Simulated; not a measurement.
NiTe (NiAs type, P6_3/mmc) at seven volumes, the unnamed program at the PBE level (PAW), shape and atoms relaxed at each. One row is withheld.

| V (Å³/atom) | P (GPa) |
|---|---|
| 16.925 | 11.95 |
| 17.483 | 7.24 |
| 18.041 | 3.30 |
| 18.599 | -0.01 |
| 19.157 | -2.77 |
| 19.715 | -5.07 |
| 20.273 | ? |

Task: Fit the shown pressures and predict the withheld one.

Result: P = (3/2)B₀(x^(7/2) − x^(5/2))[1 + (3/4)(B′ − 4)(x − 1)] with x = (V₀/V)^(2/3). Least squares on the six rows gives V₀ = 18.598 Å³/atom, B₀ = 100 GPa, B′ = 4.93. At V = 20.273, x = 0.9441 and P = -6.98 GPa. The run itself gave -6.98 GPa.

The workflow started from an entry of the Crystallography Open Database (COD). Its standing as an ambient phase is unchecked. Symmetry was held in the PBE relaxation; its stability against distortions is not shown here. The workflow began spin-polarised and lost its moments. Spin–orbit coupling is left out wherever it is not named.

Potentials: the later of the program's two PAW sets.
